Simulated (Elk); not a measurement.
# RbGdSe₂ (R-3m): Fourier components of the computed spin density

```
CELL_PARAMETERS angstrom
2.12365 1.22609 7.89633
-2.12365 1.22609 7.89633
0.00000 -2.45218 7.89633
ATOMIC_POSITIONS crystal
Rb 0.00000 0.00000 0.00000
Gd 0.50000 0.50000 0.50000
Se 0.23314 0.23314 0.23314
Se 0.76686 0.76686 0.76686
```

The geometry is a measured structure from COD, held fixed and not relaxed.

Functional, mesh and filling: LDA, 6×6×6 k mesh, Fermi–Dirac smearing of 0.08 eV. Elk is version 11.2.3 with local patches, all-electron APW+lo. Site moments are integrated in spheres about the atoms. Seed fields start moments on Gd2↑.

Site moments (μB): Rb1 0.00, Gd2 6.91, Se3 0.00, Se4 0.00. Cell moment 7.00 μB.

F_M is the Fourier component of the spin density over the cell (no orbital part, no thermal factor), F_c that of the electron density; indices refer to the reciprocal vectors of the cell shown.

```
   h k l  equivalent reflections  sin θ/λ (1/Å)  size of F_M (μB/cell)  size of F_c (e/cell)
   0 0 0                       1          0.000                  6.999                169.00
-1 -1 -1                       2          0.063                  6.762                 47.07
   2 2 2                       2          0.127                  6.201                 41.31
  0 0 -1                       6          0.138                  6.095                 18.25
   1 1 0                       6          0.142                  6.032                 30.43
-1 -1 -2                       6          0.160                  5.816                139.24
   2 2 1                       6          0.172                  5.675                  4.81
   3 3 3                       2          0.190                  5.442                     ?
-2 -2 -3                       6          0.201                  5.275                 59.64
-3 -2 -3                       6          0.217                  5.080                114.71
  0 -1 1                       6          0.235                  4.822                128.88
   0 1 2                      12          0.244                  4.706                     ?
   3 3 4                       6          0.251                  4.609                 51.97
-4 -4 -4                       2          0.253                  4.587                 90.48
-3 -1 -2                      12          0.267                  4.392                 35.38
   3 4 4                       6          0.269                  4.367                 66.09
  1 -1 1                       6          0.273                  4.319                 16.28
  -2 0 0                       6          0.275                  4.287                 26.69
 -2 0 -2                       6          0.285                  4.161                115.77
-3 -1 -1                       6          0.292                  4.079                  2.55
-2 -4 -3                      12          0.303                  3.935                 16.94
   4 5 4                       6          0.306                  3.887                 24.53
-3 -3 -1                       6          0.309                  3.836                 51.40
   5 5 5                       2          0.317                  3.744                 65.62
-2 -2 -4                       6          0.320                  3.714                 99.22
-4 -5 -5                       6          0.325                      ?                 64.68
```

Question: Fill in "size of F_c (e/cell)" for the row "3 3 3".

Answer: 21.33.

Question: Fill in "size of F_M (μB/cell)" for the row "-4 -5 -5".

Answer: 3.636.

Question: Fill in "size of F_c (e/cell)" for the row "0 1 2".

Answer: 37.89.

Question: One atom carries nearly all of the moment. What form factor |F_M|/|F_M(000)| does (-1 -1 -1) give?

Answer: 0.97 at sin θ/λ = 0.063 1/Å.

Elk makes no search for lower states. Without U a semilocal functional puts the f levels too near the Fermi level, which can change moments and the order of magnetic states; site and cell moments are spin moments. Spin–orbit coupling is left out although heavy atoms are present. With open f shells a run can end in a state that isn't the lowest. The magnetic state is the one that this cell and start allow. It needn't be the compound's measured order, which may need a larger cell or be absent.

Timing: the Elk run behind this (4 atoms in its input) needed 2.5 min of wall time on 2 threads of AMD EPYC 7R43 (Zen 3). Launch command: `OMP_NUM_THREADS=2 elk`. The host was shared with other jobs.
